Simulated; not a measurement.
The computed numbers are results of PBEsol, scalar-relativistic (no spin polarisation) in a plane-wave PAW code at 600 eV, Γ-centred 8×8×8 mesh, 0.05 eV Gaussian smearing. The datasets are the program's generated set soft_2.

A crystal of composition XOsSi, relaxed at this level of theory, gives this pattern between 10° and 80°.

Cu Kα1 powder pattern (kinematic, no thermal factors).
```json
{"2θ (°)": "24.83", "relative intensity": "22"}
{"2θ (°)": "31.65", "relative intensity": "100"}
{"2θ (°)": "39.20", "relative intensity": "14"}
{"2θ (°)": "43.73", "relative intensity": "32"}
{"2θ (°)": "46.97", "relative intensity": "9"}
{"2θ (°)": "50.94", "relative intensity": "3"}
{"2θ (°)": "54.98", "relative intensity": "22"}
{"2θ (°)": "60.17", "relative intensity": "25"}
{"2θ (°)": "66.11", "relative intensity": "3"}
{"2θ (°)": "66.36", "relative intensity": "13"}
{"2θ (°)": "69.35", "relative intensity": "3"}
{"2θ (°)": "72.76", "relative intensity": "20"}
```

**Question.** Which lattice and cell does the pattern come from?

**Answer.** Hexagonal, space group P-6m2 (No. 187), a = 4.137 Å, b = 4.137 Å, c = 4.592 Å, α = 90.00°, β = 90.00°, γ = 120.00°. The line positions fix the lattice at most, not the space group, and lines under 1 % of the strongest aren't listed; this is the group of the computed cell.

The calculation on XOsSi, where X is one element, gave:

```json
{
 "Band gap": "zero (metallic)",
 "Density of states at the Fermi level": "1.3 states/(eV·atom)",
 "f electrons (orthogonalised atomic orbitals)": "X 0.54",
 "Formation energy from the elements (0 K, uncorrected)": "-0.37 eV/atom",
 "Bulk modulus (Birch–Murnaghan)": "108 GPa"
}
```

Sites: X on 1a, Os on 1f, Si on 1d.

**Question.** Which element is X?
A. Th
B. Ac
C. Ra
D. Pa

**Answer.** B. X is Ac, so the compound is AcOsSi.

The structure was built from a prototype; whether the compound forms in it isn't claimed.

Scalar-relativistic only: spin–orbit splittings of the heavy atoms' levels are missing. The cell is a metal with an odd number of electrons, and spin polarisation wasn't tried.

Wall time of the runs with 3 atoms in the input, where recorded: PBEsol fixed-volume relaxation (4 runs), 14 to 21 s each; PBEsol single point, 27 s. They ran on 4 threads (processor not recorded). The times give a sense of scale, and aren't a controlled comparison. The program was a development build.
